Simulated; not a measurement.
**SrYb3EuO5: frames of a relaxation, 1 Eu, 3 Yb on the 4 sites of Eu, cell and atoms relaxed**

All numbers are calculated (PBE, collinear spin, no spin-orbit coupling; PAW set soft_2, 420 eV, k-mesh 6×6×6), not measured.

Positions in Å and forces in eV/Å; free energies count from the last frame, each frame in a plane-wave basis chosen at its own cell.

```
10
Lattice="0.000 0.000 4.951 -3.909 3.909 2.476 -3.909 -3.909 2.476" Properties=species:S:1:pos:R:3:forces:R:3 pbc="T T T" step=1 dE=0.123eV
Yb   -3.173    1.583    4.954    0.212   -0.187    0.001
Yb   -5.497    0.765    7.442    0.213    0.124   -0.088
Yb   -2.332   -0.761    2.468   -0.212   -0.057    0.045
Eu   -4.706   -1.553    4.940    0.088    0.050    0.069
O    -3.926   -3.906    4.925    0.191   -0.435    0.286
O    -3.114    1.518    2.460   -0.384   -0.528    0.056
O    -5.417    0.852    4.959    0.057    0.291   -0.024
O    -2.372   -0.802    4.981   -0.052   -0.002   -0.089
O    -4.737   -1.574    7.408   -0.120    0.750    0.072
Sr   -7.825    0.001    4.972    0.006   -0.007   -0.329
```

```
10
Lattice="0.000 0.000 4.953 -3.898 3.904 2.476 -3.914 -3.920 2.476" Properties=species:S:1:pos:R:3:forces:R:3 pbc="T T T" step=5 dE=0.000eV
Yb   -3.140    1.552    4.952    0.003    0.004    0.000
Yb   -5.465    0.782    7.428    0.001   -0.001    0.001
Yb   -2.357   -0.782    2.476    0.004    0.000    0.000
Eu   -4.706   -1.569    4.952   -0.003   -0.001    0.000
O    -3.900   -3.991    4.952   -0.001   -0.003    0.000
O    -3.168    1.442    2.476   -0.001   -0.002    0.000
O    -5.406    0.881    4.952   -0.002    0.001    0.000
O    -2.382   -0.800    4.952    0.001    0.000    0.000
O    -4.741   -1.473    7.429   -0.003    0.001    0.000
Sr   -7.813   -0.013    4.952    0.000    0.002    0.000
```

Caveats: 4f shell without a U, which puts 4f levels too near the Fermi level; open f or d shells may hold a state above the lowest.

The PBE cell relaxation behind this (10 atoms in its input) took 6.7 min on 8 threads of Arm Neoverse V2, with a peak memory of 2.2 GiB. Command: `dft run input.yaml --threads 8 --pin off --max-ram 14336MiB --backend cpu --events-out ev --progress --plain --runs-dir out`. The host was shared, and the program was a development build.
